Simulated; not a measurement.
Theory: DFT PBE, scalar-relativistic, plane waves, PAW. Settings: cutoff 420 eV, Γ-centred meshes spaced at most about 0.3 Å⁻¹, and about 0.25 Å⁻¹ or finer for metals (2π included), Gaussian smearing. Spin is collinear.

Each guess is relaxed in cell and atoms at zero pressure, on a coarse mesh first where it starts far from rest and then on a converged one. The steps can't lower the symmetry of the start, but it can rise. Energies are static (0 K, no zero-point motion).

Two unrelaxed guesses for K₂NbO₃:

A.

```cif
data_structure
_symmetry_space_group_name_H-M 'P-6m2'
_symmetry_Int_Tables_number 187
_cell_length_a 4.0409
_cell_length_b 4.0409
_cell_length_c 7.9769
_cell_angle_alpha 90.000
_cell_angle_beta 90.000
_cell_angle_gamma 120.000
_cell_volume 112.80
loop_
_atom_site_label
_atom_site_type_symbol
_atom_site_symmetry_multiplicity
_atom_site_Wyckoff_symbol
_atom_site_fract_x
_atom_site_fract_y
_atom_site_fract_z
_atom_site_occupancy
K1 K 2 h 0.33333 0.66667 0.75201 1
Nb1 Nb 1 f 0.66667 0.33333 0.50000 1
O1 O 1 e 0.66667 0.33333 0.00000 1
O2 O 1 b 0.00000 0.00000 0.50000 1
O3 O 1 a 0.00000 0.00000 0.00000 1
```

B.

```cif
data_structure
_symmetry_space_group_name_H-M 'P6/mmm'
_symmetry_Int_Tables_number 191
_cell_length_a 5.9709
_cell_length_b 5.9709
_cell_length_c 3.8945
_cell_angle_alpha 90.000
_cell_angle_beta 90.000
_cell_angle_gamma 120.000
_cell_volume 120.24
loop_
_atom_site_label
_atom_site_type_symbol
_atom_site_symmetry_multiplicity
_atom_site_Wyckoff_symbol
_atom_site_fract_x
_atom_site_fract_y
_atom_site_fract_z
_atom_site_occupancy
K1 K 2 c 0.66667 0.33333 0.00000 1
Nb1 Nb 1 a 0.00000 0.00000 0.00000 1
O1 O 3 g 0.50000 0.50000 0.50000 1
```

Question: Where do they end, and which end is lower?

Answer: A ends lower, by 1.20 eV/atom. A: P-6m2 at 18.8 Å³/atom → P-6m2 at 19.3 Å³/atom; B: P6/mmm at 20.0 Å³/atom → P6/mmm at 19.2 Å³/atom. Counting O atoms around K and Nb (those within 1.25 times the shortest such distance or 1.15 times the sum of covalent radii, 1.27 where that leaves under three; the shortest distance is added where it exceeds 1.18 times the sum of covalent radii), the end of A has K 6, Nb 3 and the end of B has K 6, Nb 12 from 3.5 Å. End of A. Conventional cell: a = 3.557 Å, c = 10.566 Å. End of B. Conventional cell: a = 6.016 Å, c = 3.684 Å. Around K lie 6 O at 2.53 Å, 3 Nb at 3.47 Å and 3 K at 3.47 Å; around Nb lie 6 K at 3.47 Å, 12 O at 3.53 Å and 2 Nb at 3.68 Å; O has 4 K at 2.53 Å, 4 O at 3.01 Å and 4 Nb at 3.53 Å.

Ends held by symmetry can be saddle points. The magnetic state reached may not be the lowest. Some types were kept out of the candidates beforehand, so the set may lack a known form.
